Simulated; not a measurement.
Bi$_{2}$LiTe$_{3}$: computed property card

Bi₂LiTe₃:
Space group P-3m1 (No. 164); a = b = 4.559 Å, c = 9.996 Å, α = β = 90.00°, γ = 120.00°

| atom | site | symmetry | x | y | z |
|---|---|---|---|---|---|
| Te | 2d | 3m. | 0.6667 | 0.3333 | 0.3512 |
| Bi | 2d | 3m. | 0.3333 | 0.6667 | 0.1818 |
| Te | 1a | -3m. | 0.0000 | 0.0000 | 0.0000 |
| Li | 1b | -3m. | 0.0000 | 0.0000 | 0.5000 |

Space group P-3m1 (No. 164); conventional cell a = b = 4.5591 Å, c = 9.9963 Å, α = β = 90.00°, γ = 120.00°.

Method: DFT-PBE+D3(BJ) with PAW potentials. Structure relaxed to zero pressure with the same functional. Other levels are named where they apply.

Cell and energy:

```yaml
volume_per_atom: 29.99 Å³
density: 7.45 g/cm³
Formation energy from the elements (no fitted shifts): -32 kJ/mol of atoms
```

Electronic structure:

```yaml
electronic_character: metallic (no gap)
Density of states at the Fermi level: 0.85 states/eV per atom (mean over ±0.08 eV)
Gap with spin–orbit coupling: none (metallic)
```

Mechanics:

```yaml
Bulk modulus (Birch–Murnaghan fit): 38.2 GPa
Pressure derivative B′: 5.5
```

Phonons:

```yaml
highest_zone_centre_frequency: 183 cm^-1
zone_centre_stability: no imaginary mode at Γ
```

Charges:

```yaml
bader_charges: Te -0.78 to -0.53, Bi +0.61, Li +0.87 e
```

The cell is a constructed one: a structure type filled with these elements; neither database checked (COD, Materials Project) lists it. Its standing as an ambient phase is unchecked. The cell was relaxed with PBE+D3(BJ) under the symmetry of its start. With an odd number of electrons in the cell and no spin polarisation, the count alone makes it a metal. As this level gives no gap, phonon frequencies hold no LO–TO term and depend on the k-mesh and smearing (Fermi–Dirac, 0.1 eV here). The references are the lowest solids computed at this level, not always the standard phases. Spin–orbit coupling is left out wherever it is not named.

Potentials: the later of the program's two PAW sets.
